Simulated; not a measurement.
Se:
```yaml
crystal:
  lattice:
    - [3.70116, 0.00000, 0.00000]
    - [0.00000, 4.90678, 0.00000]
    - [0.00000, 0.00000, 30.00000]
  atoms:
    - { symbol: Se, position: [0.00000, 0.00000, 0.50000] }
    - { symbol: Se, position: [0.50000, 0.34170, 0.52923] }
    - { symbol: Se, position: [0.50000, 0.65830, 0.47077] }
```
The layer is periodic in x and y and isolated along z.

Relaxed with r²SCAN+D4.

Question: All from r²SCAN+D4 (plane waves, PAW), unless another level is named. Give the band gap.

Answer: 1.62 eV (indirect).

Question: Next, the electron effective mass, in the valley on the Γ–X line, 19 % of the way from Γ?

Answer: 0.37 along x, 0.50 along y (mₑ).

Question: Give the ionisation potential (Kohn–Sham).

Answer: 5.32 eV.

Space group P2/m (β-tellurene-type). The layer was typed in or built on a layer type; whether it exists free-standing was not checked. Symmetry was held in the r²SCAN+D4 relaxation; its stability against distortions is not shown here. Spin–orbit coupling is left out wherever it is not named.

Potentials: the later of the program's two PAW sets.
